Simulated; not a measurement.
The relaxed structure here is a generated cell of Pd: the first start was made by a random draw of sites in a space group, and the end was not matched to a known phase here, so it may be hypothetical. Known forms of Pd include space group No. 225.

The end point of a relaxation of Pd. Level of theory: r2SCAN (plane waves to 500 eV, PAW, scalar-relativistic).

```xyz
1
Lattice="2.5876 0.0000 0.0000 0.0000 2.5876 0.0000 0.0000 0.0000 2.5876" Properties=species:S:1:pos:R:3 pbc="T T T"
Pd     0.0000     0.0000     0.0000
```

**Question.** Find the space group and the Wyckoff positions (tolerance 0.01 Å).

**Answer.** Space group Pm-3m (No. 221); a = 2.5876 Å, b = 2.5876 Å, c = 2.5876 Å, α = 90.00°, β = 90.00°, γ = 90.00°

```
atom  site  symmetry       x       y       z
----  ----  --------  ------  ------  ------
Pd      1a      m-3m  0.0000  0.0000  0.0000
```

This is the simple cubic type.

**Question.** Give the shortest distances between elements (the closest pairs, up to four, under 3.6 Å).

**Answer.** Pd–Pd 2.59 Å.

```json
{
  "volume_per_atom": "17.32 Å³",
  "density": "10.20 g/cm³",
  "band_gap": "no gap (metallic)",
  "Density of states at the Fermi level": "about 1.2 states/eV/atom (0.05 eV Fermi–Dirac broadening, 18×18×18 k-mesh)"
}
```

The run was done without spin polarisation, so a magnetic state was not tested.

The run could not lose the symmetry of its start, so the end can be a saddle point.
